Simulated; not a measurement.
**Question.** Volume from LDA minus that from r²SCAN+D4 (% of the latter), each on its own relaxed cell (plane waves, PAW; no spin–orbit coupling, no Hubbard U), over 14 phases of the class «halides»: what sign and size do you expect?

**Answer.** Mean -8.8 %, median -8.1 %, mean absolute 8.8 %; eight in ten lie between -12.0 and -5.6 %, and 0 % are above zero.

Some cases that may be named, with their rank among the 14 from the lowest: SnCl2, Pnma (Sn on 4c, Cl on 4c, Cl on 4c) -11.3 % (rank 3); CuI, P4/nmm (Cu on 2b, I on 2c) -8.8 % (rank 6); CuI, P-3m1 (Cu on 2d, I on 2d) -8.1 % (rank 7); H4IN, Imm2 (H on 4c, H on 4d, I on 2b, N on 2a) -8.1 % (rank 8); LiF, P6_3/mmc (Li on 2c, F on 2d) -5.2 % (rank 13); H4NF, P6_3mc (H on 6c, H on 2b, N on 2b, F on 2b) -4.8 % (rank 14).

The phases are those computed here (of each formula those with measured values and the lowest at some level), not a balanced benchmark, and neither functional is the truth. Pairs that end in unlike spin orders or unlike minima (c/a over 6 % apart, 30 % for weakly bound crystals), magnets with 4f shells, solids of gases and phases set aside for tests are left out.

Built on a structure type that need not be the filed one of that space group: CuI, P4/nmm (Cu on 2b, I on 2c). Typed or built starts, not in the databases checked: LiF, P6_3/mmc (Li on 2c, F on 2d). Not the usual ambient phase: CuI, P4/nmm (Cu on 2b, I on 2c); CuI, P-3m1 (Cu on 2d, I on 2d); LiF, P6_3/mmc (Li on 2c, F on 2d). Standing as an ambient phase not checked: SnCl2, Pnma (Sn on 4c, Cl on 4c, Cl on 4c); H4IN, Imm2 (H on 4c, H on 4d, I on 2b, N on 2a); H4NF, P6_3mc (H on 6c, H on 2b, N on 2b, F on 2b). Began spin-polarised and lost the moments: CuI, P4/nmm (Cu on 2b, I on 2c) with r²SCAN+D4. Weakly bound layers, chains or molecules computed without a dispersion correction, so cells and soft constants are ill determined: SnCl2, Pnma (Sn on 4c, Cl on 4c, Cl on 4c) with LDA; CuI, P4/nmm (Cu on 2b, I on 2c) with LDA; CuI, P-3m1 (Cu on 2d, I on 2d) with LDA. Unstable at this level: H4IN, Imm2 (H on 4c, H on 4d, I on 2b, N on 2a) with LDA; H4IN, Imm2 (H on 4c, H on 4d, I on 2b, N on 2a) with r²SCAN+D4. All cells were relaxed under the symmetry of their starts (and spin orders); stability against distortions was not tested throughout. Named crystals with no word on spin ran without spin polarisation. Scalar-relativistic: spin–orbit coupling is off unless named, which matters more the heavier the elements.

Potentials: the later of the program's two PAW sets.

The program is a plane-wave DFT code.
